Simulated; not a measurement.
BeS (P6_422), relaxed and computed with several functionals (plane waves, PAW).

| functional | a (Å) | c (Å) | V (Å³/atom) | gap (eV) | ΔH_f (eV/atom) | B₀ by P(V) fit (GPa) | electron conductivity mass (mₑ) |
|---|---|---|---|---|---|---|---|
| r²SCAN+D4 | 3.437 | 7.805 | 13.31 | 3.15 | -0.92 | 106 | 0.39 |
| LDA | (withheld) | (withheld) | (withheld) | (withheld) | (withheld) | (withheld) | (withheld) |
| PBE+D3(BJ) | 3.406 | 7.719 | 12.93 | 2.59 | -0.79 | 107 | 0.38 |

### Question
Complete the blanks.

### Answer

- LDA, a (Å): 3.399
- LDA, c (Å): 7.673
- LDA, V (Å³/atom): 12.80
- LDA, gap (eV): 2.42
- LDA, ΔH_f (eV/atom): -0.85
- LDA, B₀ by P(V) fit (GPa): 110
- LDA, electron conductivity mass (mₑ): 0.36

Typed or built starts, not in the databases checked: BeS, P6_422 (Be on 3c, S on 3d). Weakly bound layers, chains or molecules computed without a dispersion correction, so cells and soft constants are ill determined: BeS, P6_422 (Be on 3c, S on 3d) with LDA. All cells were relaxed under the symmetry of their starts (and spin orders); stability against distortions was not tested throughout.

Potentials: the later of the program's two PAW sets.

The program is a plane-wave DFT code.

Formation energies count from the lowest solids of the elements computed at the same level, not from gases.
